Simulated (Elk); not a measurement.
Core levels of Ba

```
Ba
1.0
     3.63253   -2.45434    0.00000
     3.63253    2.45434    0.00000
     0.00000    0.00000    7.27813
Ba
2
Direct
  0.74413 0.25587 0.25000
  0.25587 0.74413 0.75000
```

Atom numbers follow the list: Ba1, Ba2.

The cell is the one relaxed in the Materials Project (mp-1096840), not relaxed further here; entries there can be hypothetical.

Level of theory: DFT, PBE, all-electron APW+lo, Dirac cores, scalar-relativistic bands in Elk 11.2.3 with local patches.

Sampling and basis: a Γ-centred 7×7×4 k mesh, Fermi–Dirac smearing of 0.0272 eV, R·Kmax = 8 on the mean sphere radius, lmax = 10, no spin polarisation; Elk's stock basis has no local orbital for empty d or f shells, so empty levels can lie too high; no run of a second program bears this one out, and levels, gaps and moments can depend on Elk's basis and start.

Levels are Kohn–Sham eigenvalues in eV below the Fermi level. Cores are solved by the Dirac equation on point nuclei, without Breit or QED terms; the bands are scalar-relativistic. These are initial-state values: measured binding energies are usually larger (except deep s levels of the heaviest atoms), while splittings and shifts carry over better.

(1) List the core levels of Ba1.

(2) What are the spin–orbit splittings of the core shells of Ba1?

Shifts from these values (positive: deeper below the Fermi level) under changes of the run:

```csv
change,Ba1 1s (eV),Ba1 4p3/2 (eV)
volume scaled by 0.96,-0.09,-0.09
functional PBEsol,-17.55,-0.26
functional revPBE,+1.30,+0.07
```

Answers

(1) 1s 37225.7, 2s 5877.8, 2p1/2 5536.2, 2p3/2 5154.5, 3s 1237.02, 3p1/2 1093.72, 3p3/2 1019.93, 3d3/2 768.66, 3d5/2 752.93, 4s 238.84, 4p1/2 186.76, 4p3/2 171.38.

(2) 2p 381.7 eV, 3p 73.8 eV, 3d 15.7 eV, 4p 15.4 eV.

Time and hardware: 4 timed runs behind this (inputs of 2 atoms) took 55 s to 2 min of wall time each, on one thread of Arm Neoverse N1 (where recorded). Some hosts were shared, so the times are rough.
